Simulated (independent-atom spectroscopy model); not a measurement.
X-ray reflectivity of TiO₂ / Si

Model calculation of the specular X-ray reflectivity by Parratt recursion with Névot-Croce roughness and Henke factors; no beam divergence or background; θ is the grazing angle of incidence, not 2θ. Photon energy 17479.3 eV; layers from the top.

| layer | density (g/cm³) | thickness (nm) | roughness of its top (nm) |
| --- | --- | --- | --- |
| TiO₂ | 4.22 | 12.7 | 0.63 |
| Si | 2.33 | substrate | 0.57 |

```tsv
θ (°)	log₁₀ R
0.09	-0.01
0.13	-0.24
0.17	-1.00
0.21	-2.39
0.25	-2.03
0.29	-2.27
0.33	-3.12
0.37	-3.28
0.41	-3.05
0.45	-3.38
0.49	-4.26
0.53	-4.03
0.57	-3.88
0.61	-4.25
0.65	-5.17
0.69	-4.75
0.73	-4.63
0.77	-5.05
0.81	-6.04
0.85	-5.47
0.89	-5.38
0.93	-5.84
0.97	-6.94
1.01	-6.22
1.05	-6.15
1.09	-6.65
1.13	-7.91
1.17	-7.00
1.21	-6.95
1.25	-7.49
```

The reflectivity stays below one half from 0.17° on. Away from its ends the grid shows 7 minima deeper than 0.02 in log₁₀ R, and log₁₀ R is -7.5 at 1.25°.
